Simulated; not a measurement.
## Stress against strain in TiOs

```
CELL_PARAMETERS angstrom
3.08000 0.00000 0.00000
0.00000 3.08000 0.00000
0.00000 0.00000 3.08000
ATOMIC_POSITIONS crystal
Ti 0.50000 0.50000 0.50000
Os 0.00000 0.00000 0.00000
```

Atom numbers follow the list: Ti1, Os2.

The cell comes from COD entry 1537945, which wasn't checked; take it as a given geometry.

No spin–orbit coupling, which matters for the heavy atoms here.

All numbers below come from an electronic-structure code, DFT, PBEsol, all-electron LAPW, scalar-relativistic.

The runs use a Γ-centred 13×13×13 k mesh, Fermi–Dirac smearing of 0.03 eV, basis error target 0.5 meV/atom, no spin polarisation.

The strain is applied along the Cartesian axes of the cell as listed (the other components stay zero). Fractional coordinates are held (clamped ions).

σ is the change of stress from the unstrained cell, whose pressure is -4.60 GPa (positive in compression); in σ tension is positive, so slopes are stress–strain coefficients at that pressure. In a metal the k mesh adds noise.

Only quantities that a quadratic follows smoothly over the whole series are listed; rougher ones are left out.

```
εxx = εyy  σzz (GPa)  σxx (GPa)
  -0.0200      -6.24     -13.27
   0.0000       0.00       0.00
   0.0100       2.56       5.77
   0.0200       4.81      10.98
```

(1) Fit the series and read off the stiffness at zero strain.

(2) One run, at εxx = εyy = -0.0100, is withheld. Predict its row.

Answers

(1) Least-squares fits y = p0 + p1 x + p2 x² to the rows give σzz (GPa): p1 = 276, p2 = -1800; σxx (GPa): p1 = 606, p2 = -2900. So 2 C12 = 276 GPa and C11 + C12 = 606 GPa.

(2) The fits give -2.95, -6.35; the run gave -2.89, -6.36.

Cost: 5 timed runs behind this (inputs of 2 atoms) took 28 to 59 s of wall time each (median 50 s), on one thread of Intel Xeon Platinum 8488C (Sapphire Rapids). Launch command: `dft run input.yaml --threads 1 --pin off --max-ram 3072MiB --backend cpu --events-out ev --progress --plain --runs-dir out`. The hosts were shared, and the program was a development build.
